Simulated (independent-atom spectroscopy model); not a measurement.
# Dy₂Al: electron-excited X-ray lines

Material: Dy₂Al, density 7.455 g/cm³ (from a DFT-relaxed cell). Calculated thin-foil intensities (RBEB ionisation, xraylib yields and rates) for an ideal detector. Only a fixed set of main lines is modelled (Kα, Kβ; from Sc Lℓ, Lη, Lα, Lβ1-4,6,15, Lγ1-3; from Gd Mα and Mβ, which are rough), and Siegbahn partners within 80 eV are merged at their weighted mean. Lines under 0.5 % are left out.

Conditions: 200 keV beam, spectrum up to 40 keV.

```tsv
energy (keV)	assignment	relative intensity
1.291	Dy Mα1,2	68.9
1.328	Dy Mβ	26.1
1.487	Al Kα1,2	42.2
1.554	Al Kβ1,3	0.56
5.743	Dy Lℓ	4.2
6.491	Dy Lα1,2	100.0
6.534	Dy Lη	1.2
7.204	Dy Lβ4	8.4
7.248	Dy Lβ1	44.0
7.370	Dy Lβ3	11.8
7.374	Dy Lβ6	0.99
7.636	Dy Lβ2,15	16.9
8.426	Dy Lγ1	7.7
8.737	Dy Lγ2,3	4.9
```

Problem. How do the shares of the listed intensity compare with the atomic fractions?

Solution. Dy: 87.3 % of the intensity, 66.7 % of the atoms; Al: 12.7 % of the intensity, 33.3 % of the atoms. Ionisation cross sections and fluorescence yields differ from line to line.
